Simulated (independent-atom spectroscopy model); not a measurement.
Calculated: angle-resolved photoelectron peak ratio of a uniform film on a substrate, with effective attenuation lengths from TPP-2M inelastic mean free paths (nominal band gaps) corrected for elastic scattering by the single-scattering albedo, Dirac-Hartree-Slater cross sections, magic-angle geometry in the dipole approximation. Angles are from the surface normal. Film BN (1.93 g/cm³) on SiO₂ (2.2 g/cm³), photon energy 5414.7 eV, peaks N 1s (film) and Si 1s (substrate).

Attenuation lengths: 10.6 nm for the film peak in the film, 7.91 nm for the substrate peak in the film and 8.08 nm in the substrate.

Q: The model is R = R∞·[1 − exp(−d/(L_f cos θ))]/exp(−d/(L_s cos θ)), with L_f and L_s the lengths of the film and substrate peaks in the film, and R∞ = 0.1748 the ratio of the two bulk signals. How thick is the film?

```csv
emission angle (°),film/substrate ratio
0,0.00578
10,0.00587
20,0.00616
30,0.00670
40,0.00760
45,0.00826
50,0.00912
55,0.0103
```

A: d = 0.34 nm. At normal emission 1 − exp(−d/L_f) = 0.0317 and exp(−d/L_s) = 0.958, which gives R ≈ 0.00578.
